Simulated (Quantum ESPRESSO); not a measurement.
How field gradients follow strain in Sr₂ZnWO₆ (Fm-3m)

```yaml
crystal:
  lattice:
    - [0.00000, 4.03552, 4.03552]
    - [4.03552, 0.00000, 4.03552]
    - [4.03552, 4.03552, 0.00000]
  atoms:
    - { symbol: Sr, position: [0.75000, 0.75000, 0.75000] }
    - { symbol: Sr, position: [0.25000, 0.25000, 0.25000] }
    - { symbol: Zn, position: [0.50000, 0.50000, 0.50000] }
    - { symbol: W, position: [0.00000, 0.00000, 0.00000] }
    - { symbol: O, position: [0.76051, 0.76051, 0.23949] }
    - { symbol: O, position: [0.23949, 0.23949, 0.76051] }
    - { symbol: O, position: [0.23949, 0.76051, 0.76051] }
    - { symbol: O, position: [0.76051, 0.23949, 0.23949] }
    - { symbol: O, position: [0.76051, 0.23949, 0.76051] }
    - { symbol: O, position: [0.23949, 0.76051, 0.23949] }
```
The cell was made here from a computed Materials Project entry: atoms relaxed in the unchanged cell (PBE without dispersion, pw.x of a modified build of Quantum ESPRESSO, symmetry kept). The parent is Sr2ZnWO6 in Fm-3m; whether this form has been observed was not checked. Stability against distortions was not tested. The run has no spin polarisation.

The last row's change in full: strained by +2 % along the cube axis and by -1 % across it, atoms relaxed (PBE, pw.x of Quantum ESPRESSO); the other rows go along the same path.

Method: field gradients by a PBE PAW density (pw.x of Quantum ESPRESSO, JTH datasets) with the all-electron reconstruction of Petrilli and co-workers, 22.5 Ha, k-mesh 5×5×5 through Γ. Values are those of the named site's first atom. Cores are frozen. Against all-electron runs on small test molecules, this scheme's |Vzz| missed by +4 % on Zn, −2 to +6 % on O. Sr, W had no test against all-electron runs. Spin–orbit coupling is left out, a limit on W. Static lattice: thermal averaging is not included.

Unchanged cell: Vzz Sr (a.u.) = 0.000, Vzz Zn (a.u.) = 0.000, Vzz W (a.u.) = 0.000, Vzz O1 (a.u.) = 0.238, Vzz O2 (a.u.) = 0.238.

### Question
How do these values move along the path (axial strain (%): -2, +2)?

### Answer
```json
[
 {"axial strain (%)": "-2", "Vzz Sr (a.u.)": "-0.005", "Vzz Zn (a.u.)": "-0.337", "Vzz W (a.u.)": "-0.409", "Vzz O1 (a.u.)": "0.252", "Vzz O2 (a.u.)": "0.229"},
 {"axial strain (%)": "0", "Vzz Sr (a.u.)": "0.000", "Vzz Zn (a.u.)": "0.000", "Vzz W (a.u.)": "0.000", "Vzz O1 (a.u.)": "0.238", "Vzz O2 (a.u.)": "0.238"},
 {"axial strain (%)": "+2", "Vzz Sr (a.u.)": "0.018", "Vzz Zn (a.u.)": "0.329", "Vzz W (a.u.)": "0.419", "Vzz O1 (a.u.)": "0.227", "Vzz O2 (a.u.)": "0.242"}
]
```

As single numbers, gradients under 0.02 a.u. lie near what cutoff and mesh leave (some 0.003 a.u. in our sweeps); these rows share cutoff and mesh counts, so their differences are steadier.
